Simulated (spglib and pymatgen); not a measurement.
Space group I-4 (No. 82); a = 6.033 Å, b = 6.033 Å, c = 11.905 Å, α = 90.00°, β = 90.00°, γ = 90.00°

| atom | site | symmetry | x | y | z |
|---|---|---|---|---|---|
| Al | 2d | -4.. | 0.5000 | 0.0000 | 0.2500 |
| Al | 2b | -4.. | 0.0000 | 0.0000 | 0.5000 |
| Zn | 2a | -4.. | 0.0000 | 0.0000 | 0.0000 |
| Te | 8g | 1 | 0.2408 | 0.2638 | 0.1319 |

Question: What layers does a cut along (001) meet, and what is the surface unit cell?

Answer: Surface mesh 6.033 Å × 6.033 Å, angle 90.0°, area 36.39 Å². The stacking repeats (up to a lateral shift) every 5.953 Å. Layers (atoms within 0.1 Å grouped), per mesh:

| layer | height (Å) | atoms | gap to next (Å) |
|---|---|---|---|
| 1 | 0.00 | Te2 | 1.41 |
| 2 | 1.41 | Al | 1.41 |
| 3 | 2.81 | Te2 | 1.57 |
| 4 | 4.38 | Al Zn | 1.57 |

Structure: Materials Project mp-7908, relaxed with DFT. By spglib and pymatgen, symprec 0.01 Å.
